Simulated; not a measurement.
Unnamed-code input:

Unnamed-code input:
```yaml
crystal:
  lattice:
    - [3.8096675103, 0.0, 0.0]
    - [0.0, 3.8096675103, 0.0]
    - [0.0, 0.0, 3.8096675103]
  atoms:
    - { symbol: V, position: [0.5, 0.5, 0.5] }
    - { symbol: Pb, position: [0.0, 0.0, 0.0] }
    - { symbol: O, position: [0.5, 0.5, 0.0] }
    - { symbol: O, position: [0.5, 0.0, 0.5] }
    - { symbol: O, position: [0.0, 0.5, 0.5] }
kpoints:
  mp_grid: { grid: [11, 11, 11] }
  band_path:
    path:
      - [[0.0, 0.0, 0.0], [0.0, 0.5, 0.0], [0.5, 0.5, 0.0], [0.0, 0.0, 0.0], [0.5, 0.5, 0.5], [0.0, 0.5, 0.0]]  # Γ-X-M-Γ-R-X
      - [[0.5, 0.5, 0.5], [0.5, 0.5, 0.0]]  # R-M
    npoints: 18
basis: { xc_grid: 2 }
hamiltonian:
  xc: lda
  pseudopotentials: { kind: paw }
scf:
  n_extra_bands: 10
  convergence: { dr2_threshold: 0.0000000001 }
  occupations: { method: gaussian, width: 0.05 }
checkpoint: { write: metal.run }
output:
  forces: true
  stress: true
  eigenvalues: true
  cutoff_correction: 700 eV
  dos:
    e_range: [-15.0, 12.0]
    de: 0.05
    nscf_kmesh: { grid: [16, 16, 16] }
    projected: { site_lists: { cell: [O, Pb, V] } }
```

Output (shortened):

```
Pseudopotentials: kind: paw
Pseudopotential: V, paw, valence charge 13
Pseudopotential: Pb, paw, valence charge 14
Pseudopotential: O, paw, valence charge 6
Functional definition: SPW92
Crystal: 5 atoms, lattice volume = 55.292 Å³
Basis set: ecut = 420 eV, 1045 PW (Γ), exchange–correlation on 54×54×54 points (8 copies of the dense FFT grid, shifted against one another)
Bands: 33, of which v1, the nominal top of the filled ones, is band 23 counted from 1 (22 counted from 0)
Symmetry: 48 space group operations
Space group: Pm-3m (ITA 221), of the structure as read, at distance tolerance 3.8e-5 Å
k-points: 56 of 1331
PAW frozen core: V, regenerated for the run's functional, and the local potential with it
PAW frozen core: Pb, regenerated for the run's functional, and the local potential with it
PAW frozen core: O, regenerated for the run's functional, and the local potential with it
Initial wavefunctions: pseudopotential atomic-orbital guess
Eigensolver: davidson
Functional: x = slater, c = lda
SCF iter   1: F=—  HF=-16130.943290 eV  |F-HF|=—  |Δ(HF+E_count)|=         —  Δρ=2.18e-2  dr2=2.59e-1  ethr=1.77e-3  ⟨swp⟩=6.1  Hψ=7860  notcnv=0  defer=20
all-band conjugate gradients solve this SCF's bands
preconditioner: auto → Kerker (q_TF=auto, 2.636 Å⁻¹)
SCF iter   2: F=—  HF=-16130.904792 eV  |F-HF|=—  |Δ(HF+E_count)|=   3.85e-2  Δρ=1.11e-2  dr2=7.63e-2  ethr=5.75e-4  ⟨swp⟩=2.0  Hψ=2700  notcnv=0  defer=143
SCF iter   3: F=—  HF=-16130.891410 eV  |F-HF|=—  |Δ(HF+E_count)|=   1.34e-2  Δρ=1.67e-3  dr2=1.72e-3  ethr=1.70e-4  ⟨swp⟩=2.8  Hψ=2944  notcnv=0  defer=164
SCF iter   4: F=—  HF=-16130.891102 eV  |F-HF|=—  |Δ(HF+E_count)|=   3.08e-4  Δρ=1.88e-4  dr2=2.90e-5  ethr=3.82e-6  ⟨swp⟩=1.5  Hψ=1763  notcnv=0  defer=164
SCF iter   5: F=—  HF=-16130.891102 eV  |F-HF|=—  |Δ(HF+E_count)|=   1.55e-7  Δρ=4.99e-5  dr2=1.63e-6  ethr=6.45e-8  ⟨swp⟩=2.4  Hψ=2589  notcnv=0  defer=164
SCF iter   6: F=—  HF=-16130.891097 eV  |F-HF|=—  |Δ(HF+E_count)|=   5.42e-6  Δρ=1.31e-5  dr2=2.46e-7  ethr=3.61e-9  ⟨swp⟩=2.5  Hψ=2553  notcnv=0  defer=164
SCF iter   7: F=—  HF=-16130.891097 eV  |F-HF|=—  |Δ(HF+E_count)|=   7.35e-8  Δρ=4.73e-6  dr2=2.83e-8  ethr=5.47e-10  ⟨swp⟩=1.1  Hψ=1806  notcnv=0  defer=164
SCF iter   8: F=—  HF=-16130.891097 eV  |F-HF|=—  |Δ(HF+E_count)|=   1.10e-8  Δρ=1.10e-6  dr2=7.60e-10  ethr=6.30e-11  ⟨swp⟩=2.5  Hψ=2393  notcnv=0  defer=164
SCF iter   9: F=-16130.891097 eV  HF=-16130.891097 eV  |F-HF|=1.82e-11  |Δ(HF+E_count)|=  8.00e-11  Δρ=2.78e-7  dr2=3.31e-11  ethr=1.00e-12  ⟨swp⟩=10.6  Hψ=8576  notcnv=0
SCF 1 converged in 9 iterations: F = -16130.891097 eV  dr2 = 3.31e-11
NSCF: frozen V_eff on 110 k-points
NSCF: frozen V_eff on 165 k-points
SCF converged after 9 iterations
Free energy (F): -16130.891097 eV
Harris-Foulkes:  -16130.891097 eV  (|F-HF|=1.82e-11)
Internal energy: -16130.888264 eV  (E = F + TS)
E sigma→0 (E₀):  -16130.889680 eV
Entropy (-TS):   -0.002833 eV (-0.567 meV/atom)
Estimated correction to a cutoff of 700 eV: -0.028456 eV
Fermi energy:    13.586364 eV
--- Per-component energies (eV) ---
  E_band       = -137.214332
  E_kinetic    = 1149.119095
  E_local      = -2682.730890  (includes V_loc(G=0)·N_el)
  E_nonlocal   = 458.612405
  E_hartree    = 1076.616250
  E_xc         = -569.494597
  E_vxc        = -582.413361  (∫ρ·V_xc dr)
  E_paw        = -11598.116765  (= ΣΔE_a)
  E_vpaw       = -633.042222  (= ΣTr[D̂ρ^β])
  E_aug_tail   = 0.007861  (compensation charges beyond the density's cutoff)
  E_ewald      = -3965.460823
  E_core_change = 0.559201  (= ΣΔE_core)
  E_smearing   = -0.002833  (= −TS)
  E_closure    = 0.000000  (closes the sum)
  Σ components = -16130.891097   (vs F -16130.891097, Δ=0.00e0)
  [band-id]    e_kinetic+e_local+e_nonlocal+2·e_hartree+e_vxc+e_vpaw+e_augmentation_tail = -137.214612   (vs E_band -137.214332, Δ=-2.81e-4)
--- Forces (eV/Å), atoms counted from 1 ---
  atom   1  V      0.00000000     0.00000000     0.00000000
  atom   2  Pb     0.00000000     0.00000000     0.00000000
  atom   3  O      0.00000000     0.00000000     0.00000000
  atom   4  O      0.00000000     0.00000000     0.00000000
  atom   5  O      0.00000000     0.00000000     0.00000000
  max |Σ_I F_I| component: 0.0 eV/Å
--- Stress (GPa, compression-positive) ---
       -0.008397       0.000000       0.000000
        0.000000      -0.008397       0.000000
        0.000000       0.000000      -0.008397
  P = ⅓ Tr σ = -0.0084 GPa (-0.084 kbar)
  The stress holds the Pulay correction. Without it, at fixed plane waves, as pw.x and ABINIT print it: P = -0.9274 GPa
  The stress includes an estimate of the error left by incomplete SCF convergence (largest component 0.0003 GPa).
--- Band table (eV; the first three rows and the last of 56) ---
  k-point 0: bands = ["-51.4742", "-25.6629", "-25.6629", "-25.6629", "-6.5545", "-5.0474", "-5.0474", "-3.2869", "-3.2869", "-3.2869", "-3.1181", "-3.1181", "6.2907", "7.3727", "7.3727", "7.3727", "10.1480", "10.1480", "10.1480", "10.7632", "10.7632", "10.7632", "12.7766", "12.7766", "12.7766", "15.0782", "15.0782", "20.2387", "20.2387", "20.2387", "22.2400", "22.2400", "25.3304"]
  k-point 1: bands = ["-51.4742", "-25.6661", "-25.6628", "-25.6628", "-6.5073", "-5.0367", "-5.0296", "-3.2929", "-3.2929", "-3.2864", "-3.1403", "-3.1154", "5.9361", "7.4117", "7.4117", "7.6720", "10.0454", "10.0454", "10.1285", "10.5757", "10.7061", "10.7061", "12.7760", "12.9828", "12.9828", "15.0781", "15.3723", "19.5369", "20.1214", "20.1214", "22.3736", "22.8136", "25.5709"]
  k-point 2: bands = ["-51.4740", "-25.6745", "-25.6624", "-25.6624", "-6.3751", "-5.0114", "-4.9798", "-3.3089", "-3.3089", "-3.2851", "-3.2018", "-3.1085", "5.3826", "7.5240", "7.5240", "7.8872", "9.7417", "9.7417", "10.0800", "10.4246", "10.6682", "10.6682", "12.7747", "13.4485", "13.4485", "15.0780", "16.0173", "18.3044", "19.8163", "19.8163", "22.7513", "23.6959", "26.2782"]
  k-point 55: bands = ["-51.4723", "-25.6969", "-25.6968", "-25.6968", "-5.0171", "-4.9876", "-4.9876", "-3.2210", "-3.2210", "-2.8359", "-2.8250", "-2.8250", "5.3093", "5.7756", "5.7756", "6.2657", "6.9316", "6.9365", "6.9365", "11.3954", "11.3954", "11.4055", "14.8256", "14.8548", "14.8548", "19.0731", "19.2205", "19.2205", "19.2431", "19.2431", "23.9786", "23.9786", "24.0398"]
  band table: 33 of 33 bands, residual norms ≤ 1.0e-3 eV
```

Cost: around 22 core-seconds (rough) on shared cores.

The workflow started from a Materials Project entry (that database holds measured and hypothetical structures alike); the Crystallography Open Database copy checked does not list it. COD files the formula under space group No. 99, so this cell is another polymorph or a model. Its standing as an ambient phase is unchecked. The cell was relaxed with LDA under the symmetry of its start; whether a distortion lowers the energy is not shown. No spin polarisation was allowed. No Hubbard U is applied. Without spin polarisation and U, an open-shell compound can come out a false metal. Spin–orbit coupling is left out wherever it is not named.

Potentials: the later of the program's two PAW sets.

The unnamed code is a plane-wave DFT program.
